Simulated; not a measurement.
**A decomposition energy, worked out: Mn4B**

These are results of an electronic-structure code, DFT PBE, scalar-relativistic, plane waves, PAW, not measurements. Settings: cutoff 420 eV, Γ-centred meshes spaced at most about 0.3 Å⁻¹, and about 0.25 Å⁻¹ or finer for metals (2π included), Gaussian smearing. Spin is collinear.

The zero of energy is the elements' standard structures at the same level; no fitted shifts are applied.

All energies are static (0 K, no zero-point motion). Another magnetic order may lie lower.

A trial structure of Mn4B (reached from: random cell; relaxed: space group Pm-3m (No. 221), a = 3.854 Å) has a formation energy of 0.096 eV/atom. At its composition the lowest mixture among the elements and 5 reference phases computed alike (others may be missing) consists of these:

| phase | source | ΔE_f (eV/atom) |
| --- | --- | --- |
| Mn (solid) | element | 0.000 |
| Mn2B (Fmmm) | COD | -0.398 |

Question: Write the balanced decomposition and find its energy per atom, per formula unit and per mole of formula units.

Answer: Balancing Mn and B gives Mn4B → 2 Mn + Mn2B. The left side holds 5 atoms, and the products take 2/5 (Mn) and 3/5 (Mn2B) of them. The mixture therefore lies at 2/5 × (0.000) + 3/5 × (-0.398) = -0.239 eV/atom. The reaction energy is -0.239 − (0.096) = -0.335 eV/atom. Times 5 atoms that is -1.675 eV per Mn4B, and times 96.485 it is -162 kJ per mole of Mn4B. Decomposition is downhill, so the trial structure is unstable against this mixture.
